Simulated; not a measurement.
W$_{2}$CS$_{2}$:
```xyz
5
Lattice="3.2775 0.0000 0.0000 -1.6387 2.8384 0.0000 0.0000 0.0000 37.0000" Properties=species:S:1:pos:R:3 pbc="T T F"
S      0.0000     1.8923    15.8266
W      1.6387     0.9461    17.4403
C      0.0000     0.0000    18.5000
W      0.0000     1.8923    19.5597
S      1.6387     0.9461    21.1734
```
The layer is periodic in x and y and isolated along z.

Relaxed with PBE. Special points in fractions of this cell's reciprocal vectors: Γ (0.000, 0.000, 0.000); M (0.500, 0.000, 0.000); K (0.333, 0.333, 0.000).

### Question
List the band energies nearest the Fermi level at these points for PBE (plane waves, PAW).

### Answer
In eV from the Fermi level; about four levels below and three above (degenerate sets whole), none deeper than 8.9 eV; points with the same levels are listed once.

| k | below | above |
|---|---|---|
| Γ | -2.50 -2.50 -0.90 -0.66 -0.66 | 0.82 0.82 1.13 |
| M | -3.15 -3.10 -2.99 -2.17 | 0.27 0.82 1.39 |
| K | -4.12 -4.12 -0.72 -0.72 -0.43 | 1.67 1.67 2.53 |

Space group P-3m1 (M2XT2 MXene (fcc sites)-type). The layer was typed in or built on a layer type; whether it exists free-standing was not checked. The PBE relaxation kept the symmetry of its start; its stability against distortions is not shown here. No spin polarisation was allowed. Spin–orbit coupling is left out wherever it is not named.

Potentials: the later of the program's two PAW sets.
